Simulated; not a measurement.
Input:

Starting cell, hypothetical Be (diamond):

```yaml
crystal:
  lattice:
    - [0.00000, 4.89739, 4.89739]
    - [2.44869, 0.00000, 2.44869]
    - [2.44869, 2.44869, 0.00000]
  atoms:
    - { symbol: Be, position: [0.37500, 0.75000, 0.75000] }
    - { symbol: Be, position: [0.87500, 0.75000, 0.75000] }
    - { symbol: Be, position: [0.25000, 0.50000, 0.50000] }
    - { symbol: Be, position: [0.75000, 0.50000, 0.50000] }
```

The atoms are displaced by Q × the pattern below (from a DFPT mode at L = (0.5, 0.0, 0.0), largest move 1; Q in Å), at fixed cell. (q is in reciprocal vectors of the primitive cell; the cell shown is doubled to hold the pattern.)

| atom | x | y | z |
|---|---|---|---|
| Be1 | -0.577 | 0.577 | 0.577 |
| Be2 | 0.577 | -0.577 | -0.577 |
| Be3 | 0.577 | -0.577 | -0.577 |
| Be4 | -0.577 | 0.577 | 0.577 |

Computed with PBE (plane waves to 420 eV, PAW, scalar-relativistic). k mesh 8×16×16 (Γ-centred), Fermi-Dirac smearing 0.05 eV. The energy includes the smearing's −TS. With partly filled bands, energies and forces of such displacements shift with the k mesh and the smearing. Be was placed on the diamond prototype; in this space group it isn't among the measured cells at hand, so it is a hypothetical phase, unless it forms under other conditions; the measured ambient cells at hand have space group No. 194. Be was relaxed with its symmetry unable to fall. ΔE is measured from the undisplaced structure.

The scan covers Q from -0.660 to 0.660 Å in 13 points.

Which space group does the distorted structure have?

R-3m (No. 166), lowered from Fd-3m.

What is the energy change at Q = 0.660 Å?

-2044 meV/cell.

What harmonic wavenumber does the curvature at Q = 0 give?

353i cm⁻¹.

(For displaced atoms, the force is minus the slope of the energy, and its curvature is a force constant, which sets phonon frequencies.)
